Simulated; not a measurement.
SiO2 with Sn replacing Si: ¹¹⁹Sn Mössbauer parameters

Cell: a supercell of SiO2 (quartz type, P3_221) built from a computed structure from the Materials Project (it need not be an observed phase), with the ions relaxed around the defect (PBE).

```
Sn Si O
1.0
    -7.37484    4.25786    5.43163
     7.37484   -4.25786    5.43163
     2.45828    4.25786   -5.43163
Sn Si O
1 11 24
Direct
  0.38929 0.16669 0.21761
  0.89086 0.65843 0.20961
  0.90150 0.16425 0.74116
  0.40383 0.67487 0.75071
  0.26164 0.27800 0.53985
  0.77239 0.76246 0.53206
  0.76013 0.26292 0.03136
  0.27885 0.76776 0.05701
  0.34087 0.56142 0.24760
  0.83128 0.07097 0.24548
  0.84833 0.57240 0.73523
  0.32046 0.05630 0.69250
  0.67114 0.36242 0.42156
  0.12838 0.83470 0.38905
  0.14273 0.34083 0.94652
  0.64361 0.84768 0.94601
  0.90033 0.75238 0.74128
  0.37923 0.23582 0.69681
  0.38741 0.73031 0.23320
  0.86695 0.23754 0.23052
  0.29024 0.27235 0.33474
  0.80594 0.73524 0.32405
  0.81328 0.23915 0.84595
  0.32611 0.76364 0.86612
  0.53423 0.58713 0.35633
  0.02662 0.10288 0.36521
  0.03873 0.59605 0.86166
  0.51858 0.09196 0.83520
  0.34868 0.49823 0.75184
  0.84856 0.97958 0.71866
  0.84998 0.48702 0.21539
  0.36234 0.98557 0.26859
  0.30049 0.59392 0.44935
  0.79151 0.09333 0.44468
  0.77850 0.57282 0.90281
  0.24702 0.06299 0.85427
```

Sites (sets of like atoms) are named by element and the number of their first atom in this list.

Method: Kohn–Sham DFT, PBE, plane waves and PAW, scalar-relativistic, 420 eV cutoff, Γ-centred 3×3×4 k-points, Fermi–Dirac smearing 0.01 eV.

Isomer shifts (against SnO₂) follow from the electron density at the nucleus, δ = α(ρ − ρ₀), with α = 0.099 mm s⁻¹ a₀³ and ρ₀ = 183191.44 a₀⁻³ from a line fitted to 8 measured compounds at this level of theory (rms miss 0.12 mm/s). ΔE_Q = ½eQV_zz(1 + η²/3)^½ with Q = -0.132 b for the 23.9 keV state.

Task: What would the ¹¹⁹Sn spectrum's parameters be?

Result: 

```tsv
site	atoms	first shell	ρ − ρ₀ (a₀⁻³)	δ (mm/s)	ΔE_Q (mm/s)	η
Sn	1	4 O at 1.93–1.94 Å	2.0	0.20	-0.34	0.57
```

The shift of Sn is typical of Sn(IV) in an ionic setting.

The defect repeats with the cell of 36 atoms, so it feels its images: sites between two images don't show the values beside a lone defect, and zeros or small values of η there can come from the images' arrangement. Without spin–orbit coupling (the program notes it for Sn) the gradients can shift by some per cent, and by up to a factor of two, as the program warns.

The relaxation (6 steps) took 13 min of wall time (13 min of CPU time) and 1.4 GiB at its peak, on 1 thread of Arm Neoverse V2 (aarch64; 8 cores open to the job, memory cap 3.0 GiB, no GPU), a shared host with a load of 0.2 a core.
